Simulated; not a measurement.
The cell whose phonons are given is a generated cell of Li: the first start was made by placing the elements on the sites of a structure type, and the end was not matched to a known phase here, so it may be hypothetical. Known forms of Li include space group No. 229.

Phonons of a relaxed structure of Li by density-functional perturbation theory (low response-accuracy setting, no LO–TO term) at Γ and zone-boundary points with q components 0 or ½ of the primitive reciprocal vectors. All values below come from r2SCAN (plane waves to 500 eV, PAW, scalar-relativistic). Γ-centred k-mesh 18×18×18, Fermi–Dirac smearing 0.05 eV. The values are rounded to 5 cm⁻¹; in metals and narrow-gap cells they move by 10 % and more with mesh and smearing.

```xyz
1
Lattice="2.7612 0.0000 0.0000 0.0000 2.7612 0.0000 0.0000 0.0000 2.7612" Properties=species:S:1:pos:R:3 pbc="T T T"
Li     0.0000     0.0000     0.0000
```

Space group Pm-3m (No. 221), simple cubic type.

```
q            wavenumbers (cm⁻¹; i marks imaginary)
-----------  -------------------------------------
Γ                                           0 (×3)
X (½, 0, 0)                         130i (×2), 335
M (½, ½, 0)                         170i, 375 (×2)
R (½, ½, ½)                               340 (×3)
```

It is dynamically unstable: imaginary modes at X (½, 0, 0) (130i cm⁻¹), M (½, ½, 0) (170i cm⁻¹).

Following the mode at M (½, ½, 0): The pattern moves Li by 1.00 (largest amplitude of each element, relative to the largest of all) and lowers the symmetry to P4/nmm (No. 129) in a cell of 2 atoms. On relaxation it does not go back: it reaches Im-3m (No. 229), bcc (W type), 0.12 eV/atom below the parent; volume -0.2 %.

Li has the cubic space group Im-3m (No. 229), the bcc (W type) structure, Pearson symbol cI2. Lattice parameters: a = b = c = 3.476 Å, α = β = γ = 90.00°. Li on 2a sees 8 Li at 3.011 Å (cubic). (Neighbours: up to the widest gap in distance over summed covalent radii, below 1.35, at either atom.)
(The calculation used a cell of 1 atom; values per cell refer to that cell.)

Following the mode at X (½, 0, 0) (one member of a degenerate set): The pattern moves Li by 1.00 (largest amplitude of each element, relative to the largest of all) and lowers the symmetry to Pmma (No. 51) in a cell of 2 atoms. On relaxation it does not go back: it reaches P6/mmm (No. 191), AFLOW prototype A_hP1_191_a (A_f, as in Sn), 0.05 eV/atom below the parent; volume -0.2 %.

Space group P6/mmm (No. 191); a = b = 2.9732 Å, c = 2.7435 Å, α = β = 90.00°, γ = 120.00°

```
atom  site  symmetry       x       y       z
----  ----  --------  ------  ------  ------
Li      1a     6/mmm  0.0000  0.0000  0.0000
```

No spin polarisation in the result.
